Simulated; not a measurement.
Given:

Hf2AlB2:
```cif
data_AlB2Hf2
_chemical_formula_sum 'Hf2 Al1 B2'
_space_group_name_H-M_alt 'P-6m2'
_space_group_IT_number 187
_space_group_name_Hall 'P -6 2'
_cell_length_a 3.13290
_cell_length_b 3.13290
_cell_length_c 8.07590
_cell_angle_alpha 90.000
_cell_angle_beta 90.000
_cell_angle_gamma 120.000
loop_
_atom_site_label
_atom_site_type_symbol
_atom_site_symmetry_multiplicity
_atom_site_Wyckoff_symbol
_atom_site_fract_x
_atom_site_fract_y
_atom_site_fract_z
_atom_site_occupancy
Hf1 Hf 2 h 0.33333 0.66667 0.29249 1
Al1 Al 1 a 0.00000 0.00000 0.00000 1
B1 B 1 b 0.00000 0.00000 0.50000 1
B2 B 1 f 0.66667 0.33333 0.50000 1
```

This is the PBEsol-relaxed structure.

**Question.** All from the unnamed program at the PBEsol level (PAW), unless another level is named. Estimate the highest zone-centre frequency.

**Answer.** 827 cm⁻¹.

**Question.** Predict the bulk modulus (Birch–Murnaghan fit).

**Answer.** 163 GPa.

The start of the workflow was typed in or built on a structure type; neither database checked (COD, Materials Project) lists it. Its standing as an ambient phase is unchecked. Symmetry was held in the PBEsol relaxation; whether a distortion lowers the energy is not shown. No spin polarisation was allowed. As this level gives no gap, phonon frequencies hold no LO–TO term and depend on the k-mesh and smearing (Fermi–Dirac, 0.1 eV here). Spin–orbit coupling is left out wherever it is not named.

Potentials: the earlier of the program's two PAW sets. The files were generated under PBE; for other functionals the program regenerates the frozen cores, and for LDA and PBEsol the local potential too.
